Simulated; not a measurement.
AlB2-type PaPb2

The computed numbers are results of LDA, scalar-relativistic (collinear spin) in a plane-wave PAW code at 420 eV, 6×6×10 k-mesh, Gaussian smearing of 0.05 eV. The datasets are the program's generated set soft_2.

```
Pa Pb
1.0
     5.42389    0.00000    0.00000
    -2.71195    4.69723    0.00000
     0.00000    0.00000    3.07479
Pa Pb
1 2
Cartesian
  0.0000 0.0000 0.0000
  0.0000 3.1315 1.5374
  2.7119 1.5657 1.5374
```

This is a trial structure made by placing the elements on a prototype's sites, so it needn't be the stable form.

Magnetic state: non-magnetic, site spin moments none.

Task: Which orbitals carry the states at the Fermi level, and how many states are there?

Result: Within 0.1 eV of it: Pa 5f 72 %, Pa 6d 14 %, Pb 6p 11 % (shares among the projected shells; no valence p shell of Pa is among them). The density of states at the Fermi level is about 7 states/eV per cell, averaged over 0.3 eV.

Density of states (tetrahedra, averaged over 0.3 eV; states/eV per cell of 3 atoms; energy in eV from the Fermi level; projections on Löwdin-orthogonalised atomic orbitals, summed over sites):

```
    E  total  Pa 5f down  Pa 5f up  Pb 6p  Pa 6d up  Pa 6d down
-5.80    0.1         0.0       0.0    0.0       0.0         0.0
-5.50    0.1         0.0       0.0    0.0       0.0         0.0
-5.20    0.1         0.0       0.0    0.0       0.0         0.0
-4.90    0.2         0.0       0.0    0.1       0.0         0.0
-4.60    0.3         0.0       0.0    0.2       0.0         0.0
-4.30    0.4         0.0       0.0    0.3       0.0         0.0
-4.00    0.8         0.0       0.0    0.5       0.1         0.1
-3.70    1.4         0.0       0.0    0.9       0.1         0.1
-3.40    1.6         0.0       0.0    1.1       0.1         0.1
-3.10    2.4         0.0       0.0    1.4       0.3         0.3
-2.80    1.4         0.0       0.0    0.8       0.2         0.2
-2.50    1.6         0.0       0.0    0.8       0.2         0.2
-2.20    1.9         0.1       0.1    1.0       0.3         0.3
-1.90    2.0         0.1       0.1    1.0       0.3         0.3
-1.60    1.6         0.1       0.1    0.7       0.3         0.3
-1.30    1.6         0.1       0.1    0.6       0.3         0.3
-1.00    2.0         0.2       0.2    0.7       0.4         0.4
-0.70    3.3         0.4       0.4    0.9       0.6         0.6
-0.40    3.3         0.5       0.5    0.7       0.7         0.7
-0.10    5.5         1.6       1.6    0.8       0.6         0.6
 0.20    6.7         2.6       2.6    0.5       0.3         0.3
 0.50    9.5         4.1       4.1    0.5       0.3         0.3
 0.80    9.7         4.1       4.1    0.6       0.3         0.3
 1.10    9.7         3.9       3.9    0.6       0.4         0.4
 1.40    5.1         1.6       1.6    0.6       0.5         0.5
 1.70    5.1         1.6       1.6    0.4       0.6         0.6
 2.00    2.3         0.5       0.5    0.3       0.4         0.4
```

The calculation's cell holds 41 valence electrons, an odd number. Without magnetic order each band takes two, so one stays part-filled and the crystal must be a metal. (Only strong correlation, outside this picture, could make a Mott insulator of it.)

These numbers lack spin–orbit coupling. The run wasn't fully tested for a lower electronic state. The starting moments died out; a magnetic state reached from other starts isn't excluded.

The run behind this (3 atoms in its input, 2 SCF iterations) took 16 s (wall time) on 4 threads (processor not recorded). The program was a development build.
